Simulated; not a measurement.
Y₂CF₂:
```yaml
crystal:
  lattice:
    - [3.57388, 0.00000, 0.00000]
    - [-1.78694, 3.09507, 0.00000]
    - [0.00000, 0.00000, 36.00000]
  atoms:
    - { symbol: F, position: [0.33333, 0.66667, 0.42934] }
    - { symbol: Y, position: [0.66667, 0.33333, 0.46188] }
    - { symbol: C, position: [0.00000, 0.00000, 0.50000] }
    - { symbol: Y, position: [0.33333, 0.66667, 0.53812] }
    - { symbol: F, position: [0.66667, 0.33333, 0.57066] }
```
Free-standing layer in the xy plane with vacuum along z and no interaction between images.

Relaxed with PBE.

**Question.** All from PBE (plane waves, PAW), unless another level is named. Give the hole effective mass, in the valley at Γ.

**Answer.** band 1: 3.8 mₑ; band 2: 0.45 mₑ.

**Question.** Give the electron effective mass with spin–orbit coupling, in the valley at M = (0, 1/2, 0) (fractional), along the Cartesian axes x and y.

**Answer.** 0.26 along x, 1.2 along y (mₑ).

**Question.** And the ionisation potential (Kohn–Sham)?

**Answer.** 4.27 eV.

Space group P-3m1 (M2XT2 MXene (fcc sites)-type). The layer was typed in or built on a layer type; whether it exists free-standing was not checked. The PBE relaxation kept the symmetry of its start; whether a distortion lowers the energy is not shown. The run is not spin-polarised. Scalar-relativistic: spin–orbit coupling is off unless named, which matters more the heavier the elements.

Potentials: the later of the program's two PAW sets.

Edges and masses are those of Kohn–Sham bands, whose gap is no quasiparticle gap.
